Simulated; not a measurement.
According to DFT-PBEsol with PAW potentials, Nb2O5 in the monoclinic phase (C2/c; Nb on 8f, O on 8f, O on 4e, O on 8f) relaxes to a = 12.786 Å, b = 4.887 Å, c = 5.553 Å, β = 104.4°. O on 4e has 2 nearest neighbours from 1.91 Å (bent). Its formation energy from the elements is -2.65 eV/atom, with no fitted shifts.

The Kohn–Sham gap is 2.60 eV (indirect). The screened hybrid HSE06 puts the gap at 4.04 eV. Gap from PBEsol with spin–orbit coupling: 2.60 eV. The electron mass is 0.58, 2.3, 3.0 mₑ (principal values). The hole mass is 1.9, 4.6, 5.1 mₑ (principal values).

The bulk modulus is 1050 kbar.

The workflow started from a Materials Project entry (that database holds measured and hypothetical structures alike); the Crystallography Open Database files this formula in space group No. 15, but the cells were not matched. Whether it is the stable phase at ambient conditions was not checked. Symmetry was held in the PBEsol relaxation; its stability against distortions is not shown here. No spin polarisation was allowed. The references are the lowest solids computed at this level, not always the standard phases (solids in place of the gases). Scalar-relativistic: spin–orbit coupling is off unless named, which matters more the heavier the elements.

Potentials: the earlier of the program's two PAW sets. The files were generated under PBE; for other functionals the program regenerates the frozen cores, and for LDA and PBEsol the local potential too.
